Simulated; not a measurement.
ZnO:
```
CELL_PARAMETERS angstrom
      0.00000     2.13251     2.13251
      2.13251     0.00000     2.13251
      2.13251     2.13251     0.00000
ATOMIC_POSITIONS crystal
  Zn 0.50000 0.50000 0.50000
  O  0.00000 0.00000 0.00000
```

This is the PBEsol-relaxed structure.

All from PBEsol in a plane-wave PAW code, unless another level is named. Estimate the HSE06 gap on the PBEsol cell.

2.75 eV.

And the smallest direct gap on the standard path?

2.31 eV.

And the band gap?

0.87 eV (indirect).

Give the electron effective mass.

0.18 mₑ (isotropic).

Next, the valence-band maximum?

at L.

Space group Fm-3m (rock salt). This is a known high-pressure phase of the composition, computed here at zero pressure and temperature. Symmetry was held in the PBEsol relaxation; its stability against distortions is not shown here.

Potentials: the earlier of the program's two PAW sets. The files were generated under PBE; for other functionals the program regenerates the frozen cores, and for LDA and PBEsol the local potential too.
